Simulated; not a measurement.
Rh (fcc (Cu type), space group No. 225) at seven volumes, plane-wave PAW PBEsol, scaled uniformly. One row is withheld.

| V (Å³/atom) | P (GPa) |
|---|---|
| 12.289 | 35.43 |
| 12.694 | 21.42 |
| 13.099 | ? |
| 13.504 | 0.00 |
| 13.910 | -8.11 |
| 14.315 | -14.84 |
| 14.720 | -20.42 |

Question: Fit the shown pressures and predict the withheld one.

Answer: P = (3/2)B₀(x^(7/2) − x^(5/2))[1 + (3/4)(B′ − 4)(x − 1)] with x = (V₀/V)^(2/3). Least squares on the six rows gives V₀ = 13.504 Å³/atom, B₀ = 295 GPa, B′ = 5.11. At V = 13.099, x = 1.0205 and P = 9.71 GPa. The run itself gave 9.74 GPa.

Space group Fm-3m (fcc (Cu type)). The cell was relaxed with PBEsol under the symmetry of its start. No spin polarisation was allowed.

Potentials: the earlier of the program's two PAW sets. The files were generated under PBE; for other functionals the program regenerates the frozen cores, and for LDA and PBEsol the local potential too.
